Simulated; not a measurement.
**BiPd3 under strains and displacements**

The calculation used DFT PBE, scalar-relativistic, plane waves, PAW.

Plane waves to 420 eV, a k mesh through Γ of 10×10×10 on the computed 4-atom cell and Gaussian smearing (0.10 eV); no spin polarisation.

Reference cell:

```yaml
crystal:
  lattice:
    - [0.00000, 3.26309, 3.26309]
    - [3.26309, 0.00000, 3.26309]
    - [3.26309, 3.26309, 0.00000]
  atoms:
    - { symbol: Bi, position: [0.50000, 0.50000, 0.50000] }
    - { symbol: Pd, position: [0.75000, 0.75000, 0.75000] }
    - { symbol: Pd, position: [0.25000, 0.25000, 0.25000] }
    - { symbol: Pd, position: [0.00000, 0.00000, 0.00000] }
```

Each variant moves atoms of this cell by the vectors given, if any (Å), and then applies a symmetric strain (tensor components, Cartesian axes). The reference cell isn't relaxed at this level. Energies are per atom at zero smearing, counted from the lowest variant. Pressure is positive in compression.

1. no strain; moves: Pd4 (0.000, 0.150, 0.000)
2. strain (xx yy zz yz xz xy, %) 0.00 -6.48 -0.96 -1.29 0.00 0.00; moves: Bi1 (0.020, 0.000, 0.000); Pd2 (0.138, 0.000, 0.000); Pd3 (-0.142, 0.000, 0.000); Pd4 (-0.016, 0.000, 0.000)
3. no strain; moves: Pd3 (0.000, 0.000, 0.225)

```csv
result,ΔE (meV/atom),P (GPa),largest force (eV/Å)
A,0.0,4.32,0.95
B,19.8,5.23,1.35
C,109.2,19.04,1.29
```

Question: Which variant gave which result?

Answer: A is 1, B is 3, C is 2.

Spin–orbit coupling is left out, which can shift energies with elements as heavy as these.

Timing: 3 timed runs behind this (PBE single point; inputs of 4 atoms) took 60 s to 1.7 min of wall time each, on one thread (processor not recorded). Launch command: `dft run input.yaml --threads 1 --pin off --max-ram 1331MiB --backend cpu --events-out ev --progress --plain --runs-dir out`. The program was a development build.
